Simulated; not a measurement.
Q: CuF₂ in space group P2_1/c (No. 14; Cu on 2a, F on 4e) is relaxed with r²SCAN (plane waves, PAW). What lattice parameters of the conventional cell result?

A: a = 3.254 Å, b = 4.622 Å, c = 5.331 Å, β = 121.2°.

Q: Give the free coordinates with the occupied sites.

A: In one choice of origin and axes:

```
atom  site  symmetry       x       y       z
----  ----  --------  ------  ------  ------
Cu      2a        -1  0.0000  0.0000  0.0000
F       4e         1  0.2380  0.2926  0.2914
```

Q: Is it a metal or does it have a gap at this level?

A: No gap at this level.

The workflow started from an entry of the Crystallography Open Database (COD). Its standing as an ambient phase is unchecked. The cell was relaxed with r²SCAN under the symmetry of its start; whether a distortion lowers the energy is not shown. The run is not spin-polarised. No Hubbard U is applied. Without spin polarisation and U, an open-shell compound can come out a false metal.

Potentials: the later of the program's two PAW sets.
